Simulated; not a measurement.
ReSe$_{2}$:
Space group P-1 (No. 2); a = 6.612 Å, b = 6.736 Å, c = 6.850 Å, α = 91.86°, β = 104.73°, γ = 118.87°

| atom | site | symmetry | x | y | z |
|---|---|---|---|---|---|
| Re | 2i | 1 | 0.0646 | 0.3156 | 0.4918 |
| Re | 2i | 1 | 0.4873 | 0.2915 | 0.4972 |
| Se | 2i | 1 | 0.2496 | 0.3824 | 0.2120 |
| Se | 2i | 1 | 0.7227 | 0.3404 | 0.2449 |
| Se | 2i | 1 | 0.2253 | 0.1092 | 0.7189 |
| Se | 2i | 1 | 0.2464 | 0.8643 | 0.3076 |

Relaxed at zero pressure with the unnamed program at the r²SCAN+D4 level (PAW).

The volume is raised by 3 % and shape and atoms relax at that volume. What pressure results, and how do the axes share the change?

-0.7 GPa; a 0.2 %, b 0.2 %, c 2.4 %; the energy rises by 2 meV/atom.

The gap sampled on the k-mesh is 1.23 eV before. And after?

1.28 eV.

Give the new structure.


Space group P-1 (No. 2); a = 6.626 Å, b = 6.750 Å, c = 7.013 Å, α = 91.84°, β = 104.43°, γ = 118.88°

```json
[
 {"atom": "Re", "site": "2i", "symmetry": "1", "x": "0.0647", "y": "0.3155", "z": "0.4917"},
 {"atom": "Re", "site": "2i", "symmetry": "1", "x": "0.4873", "y": "0.2916", "z": "0.4972"},
 {"atom": "Se", "site": "2i", "symmetry": "1", "x": "0.2523", "y": "0.3838", "z": "0.2191"},
 {"atom": "Se", "site": "2i", "symmetry": "1", "x": "0.7252", "y": "0.3423", "z": "0.2514"},
 {"atom": "Se", "site": "2i", "symmetry": "1", "x": "0.2236", "y": "0.1087", "z": "0.7135"},
 {"atom": "Se", "site": "2i", "symmetry": "1", "x": "0.2479", "y": "0.8651", "z": "0.3127"}
]
```

The phase is kept; no other phase was compared at this pressure.

The first step of the workflow began from a Materials Project structure, measured or hypothetical; the Crystallography Open Database files this formula in space group No. 2, but the cells were not matched. Its standing as an ambient phase is unchecked. The cell was relaxed with r²SCAN+D4 under the symmetry of its start; its stability against distortions is not shown here. No spin polarisation was allowed. Scalar-relativistic: spin–orbit coupling is off unless named, which matters more the heavier the elements.

Potentials: the later of the program's two PAW sets.
